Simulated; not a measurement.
**Mg₂O and its competing phases**

Theory: DFT PBE, scalar-relativistic, plane waves, PAW. Settings: cutoff 420 eV, Γ-centred meshes spaced at most about 0.3 Å⁻¹, and about 0.25 Å⁻¹ or finer for metals (2π included), Gaussian smearing. No spin polarisation.

Energies over the elements count from the elements' standard structures at the same level (O₂ as a molecule), with no fitted energy shifts.

Temperature and zero-point effects are left out. No dispersion correction is applied, so the spacing and binding between layers, chains or molecules are poorly described (Mg2O Pmm2).

The competitors are the elements and 2 reference phases of this chemical system (from databases or known types: MgO, MgO2), relaxed at the same level; other known phases may be missing.

The candidate was reached from: 6-connected net, two elements spread over the vertices.

```cif
data_structure
_symmetry_space_group_name_H-M 'Pmm2'
_symmetry_Int_Tables_number 25
_cell_length_a 3.2270
_cell_length_b 3.6135
_cell_length_c 5.5498
_cell_angle_alpha 90.000
_cell_angle_beta 90.000
_cell_angle_gamma 90.000
_cell_volume 64.71
loop_
_atom_site_label
_atom_site_type_symbol
_atom_site_symmetry_multiplicity
_atom_site_Wyckoff_symbol
_atom_site_fract_x
_atom_site_fract_y
_atom_site_fract_z
_atom_site_occupancy
Mg1 Mg 1 a 0.00000 0.00000 0.37823 1
Mg2 Mg 1 c 0.50000 0.00000 0.90200 1
O1 O 1 a 0.00000 0.00000 0.71978 1
```

The lowest competing mixture at this composition:

```csv
phase,space group,source,share of atoms,ΔE_f (eV/atom)
Mg,-,element,0.3333,-0.0019
MgO,Fm-3m (No. 225),Materials Project,0.6667,-2.685
```

The lowest database cell of Mg (-0.0019) lies slightly below the reference, hence the non-zero entry.

Question: What are the hull's energy here, the candidate's formation energy and its margin?

Answer: The hull lies at -1.791 eV/atom, the weighted sum of the last column. The candidate has -1.237 eV/atom, which is 0.55 eV/atom above it. The candidate matches no cell in the subsets of the Crystallography Open Database and the Materials Project at hand. A phase this far over the hull is unlikely to be made.
